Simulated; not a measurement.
Relaxed candidate structures of Fe:

A. P6/mmm (No. 191), hP3; a = b = 4.2096 Å, c = 2.4035 Å, α = β = 90.00°, γ = 120.00°; Fe 1a (0.000, 0.000, 0.000); Fe 2d (0.333, 0.667, 0.500); ferromagnetic

B. P6₃/mmc (No. 194), hP2, hcp (Mg type); a = b = 2.533 Å, c = 4.390 Å, α = β = 90.00°, γ = 120.00°; Fe 2d (0.667, 0.333, 0.250); ferromagnetic

C. Im-3m (No. 229), cI2, bcc (W type); a = b = c = 2.865 Å, α = β = γ = 90.00°; Fe 2a (0.000, 0.000, 0.000); ferromagnetic

D. Pm-3n (No. 223), cP8; a = b = c = 4.5798 Å, α = β = γ = 90.00°; Fe 6c (0.000, 0.500, 0.250); Fe 2a (0.000, 0.000, 0.000); ferromagnetic

Q: Rank these ferromagnetic states by energy per atom (lowest first), as r2SCAN (plane waves to 500 eV, PAW, scalar-relativistic) gives it.

A: C (reference, the lowest among the structures calculated here), D (+0.08 eV/atom), A (+0.14 eV/atom), B (+0.17 eV/atom)

1 run with a doubtful electronic state, a coarser numerical grid, an end not at rest or a source that can't be used is left out. Each run could gain symmetry but not lose that of its start, so entries can be saddle points. From databases, or of a type measured for this composition: P6₃/mmc, hP2, hcp (Mg type), known as iron's high-pressure phase, which is not ferromagnetic, unlike the state listed here; Im-3m, cI2, bcc (W type), ferromagnetic; the others are generated cells (placed on structure types, drawn at random, substituted or restacked) that were not matched to a known phase here. Each structure is listed in the lowest spin state found for it. Static energies at zero pressure. Only ferromagnetic states are compared; non-magnetic or antiferromagnetic order could lower hcp iron and change its place. r2SCAN tends to overstate moments in metals.
